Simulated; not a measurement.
In PBEsol in a plane-wave PAW code, AlBN$_{2}$ in the trigonal phase (P3m1; B on 1b, N on 1b, Al on 1c, N on 1c) relaxes to a = 2.850 Å, c = 4.665 Å. Al has 4 nearest neighbours from 1.80 Å (tetrahedral); N on 1c has 4 nearest neighbours from 1.73 Å (tetrahedral). Its formation energy from the elements is -1.02 eV/atom, with no fitted shifts.

It is gapped at this level: 4.04 eV (indirect). The valence maximum lies at Γ and the conduction minimum at K (2 equivalent valleys). HSE06 on the same cell gives 5.46 eV. Electrons at the band edge weigh 0.35, 0.62, 0.62 mₑ (principal values).

The bulk modulus is 249 GPa. The relaxed-ion elastic constants in GPa are C11 = 434, C12 = 162, C13 = 114, C14 = -27.3, C33 = 636, C44 = 118. The elastic constants imply a Debye temperature near 1070 K. Perturbation theory gives ε∞ = 4.94 (xx = yy), 4.95 (zz). Letting the ions move raises it to ε0 = 11.3 (xx = yy), 8.52 (zz). Born charges are B +2.17, N -2.46 to -2.33, Al +2.62 e. The phonon dispersion is stable (no imaginary branch). Without the LO–TO term the highest mode at Γ lies at 1017 cm^-1.

The start of the workflow was typed in or built on a structure type; neither database checked (COD, Materials Project) lists it. Its standing as an ambient phase is unchecked. Symmetry was held in the PBEsol relaxation. The references are the lowest solids computed at this level, not always the standard phases (solids in place of the gases).

Potentials: the earlier of the program's two PAW sets. The files were generated under PBE; for other functionals the program regenerates the frozen cores, and for LDA and PBEsol the local potential too.
